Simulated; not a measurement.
**Calculated Ru-101 nuclear quadrupole resonance for Ca3Ru2N4**

Cell: a Materials Project structure (computed, not necessarily an observed phase), atoms as given.

Space group C2/c (No. 15); a = 10.9813, b = 8.6038, c = 5.3628 Å, β = 90.77°.

| site | Wyckoff | site symmetry | x | y | z |
| --- | --- | --- | --- | --- | --- |
| Ca1 | 8f | 1 | 0.6155 | 0.3597 | 0.0413 |
| Ca5 | 4e | 2 | 0.5000 | 0.0993 | 0.7500 |
| Ru | 8f | 1 | 0.2884 | 0.8820 | 0.5876 |
| N11 | 8f | 1 | 0.6123 | 0.3245 | 0.5237 |
| N15 | 8f | 1 | 0.3442 | 0.9211 | 0.9309 |

One atom of each set is listed; the run and its k-mesh use a cell of 18 atoms with edges of 6.98, 6.98, 5.36 Å.

Computed with an electronic-structure code: DFT, PBE, plane waves and PAW, scalar-relativistic, collinear spin, 420 eV cutoff, Γ-centred 5×5×6 k-points, Fermi–Dirac smearing 0.05 eV. Start moments as typed (μB): 1 on each Ru, none on the rest.

Ru-101: I = 5/2, Q = 457.0 mb (year-2017 value). Static lattice, zero field.

Task: At which frequencies do the Ru-101 NQR lines lie?

Result: For I = 5/2 and η = 0 the lines are 3|C_Q|/20 and twice that; η pulls their ratio below 2. At large η the states mix, and weaker lines appear at sums of the main ones; lines under 5 % of the strongest are left out.

```json
{"site": "Ru", "atoms": "4", "V_zz (10²¹ V/m²)": "2.97", "C_Q (MHz)": "32.8", "η": "0.95", "line frequencies (MHz)": "8.41, 8.73, 17.1"}
```

Task: And for ⁹⁹Ru (I = 5/2, Q = 79.00 mb) on Ru?

Result: C_Q scales with Q to 5.67 MHz, with lines at 1.45, 1.51, 2.96 MHz.

With no gap above 0.1 eV, as in a metal, the gradients can converge slowly in k. Without spin–orbit coupling (the program notes it for Ru) the gradients can shift by some per cent, and by up to a factor of two, as the program warns. With these PAW files V_zz is typically within 2 to 3 % of all-electron values, but misses above 10 % occur on Ru. Semilocal functionals make gaps too small and can close them, so the real compound need not be a metal. The start moments die out, and the run ends without spin.

Timing: the run behind this (18 atoms in its input) needed 2.6 min of wall time on 2 threads of Arm Neoverse V2, with a peak memory of 1.8 GiB. Launch command: `dft run input.yaml --threads 2 --pin off --max-ram 5120MiB --backend cpu --events-out ev --progress --plain --runs-dir out`. The host was shared with other jobs. The program was a development build.
